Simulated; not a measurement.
BaHfO3:
```yaml
crystal:
  lattice:
    - [4.12128, 0.00000, 0.00000]
    - [0.00000, 4.12128, 0.00000]
    - [0.00000, 0.00000, 4.12128]
  atoms:
    - { symbol: Ba, position: [0.50000, 0.50000, 0.50000] }
    - { symbol: Hf, position: [0.00000, 0.00000, 0.00000] }
    - { symbol: O, position: [0.00000, 0.50000, 0.00000] }
    - { symbol: O, position: [0.50000, 0.00000, 0.00000] }
    - { symbol: O, position: [0.00000, 0.00000, 0.50000] }
```

x, y and z are the axes in which the lattice vectors are written.

### Question
Give the high-frequency dielectric tensor and the Born effective charge tensors of the independent atoms from DFPT, the unnamed program at the LDA level (PAW).

### Answer

ε∞:
```
4.77  0.00  0.00
0.00  4.77  0.00
0.00  0.00  4.77
```
Z* of atom 1 (Ba), rows: field, columns: displacement, in e:
```
2.77  0.00  0.00
0.00  2.77  0.00
0.00  0.00  2.77
```
Z* of atom 2 (Hf), rows: field, columns: displacement, in e:
```
5.89  0.00  0.00
0.00  5.89  0.00
0.00  0.00  5.89
```
Z* of atom 3 (O), rows: field, columns: displacement, in e:
```
-2.03   0.00   0.00
 0.00  -4.59   0.00
 0.00   0.00  -2.03
```

Born charges measure polarisation by displacement and can exceed static charges by far.

Space group Pm-3m (cubic perovskite). Symmetry was held in the LDA relaxation; phonons on a q-mesh show weakly imaginary modes. No spin polarisation was allowed. Scalar-relativistic: spin–orbit coupling is off unless named, which matters more the heavier the elements.

Potentials: the later of the program's two PAW sets.
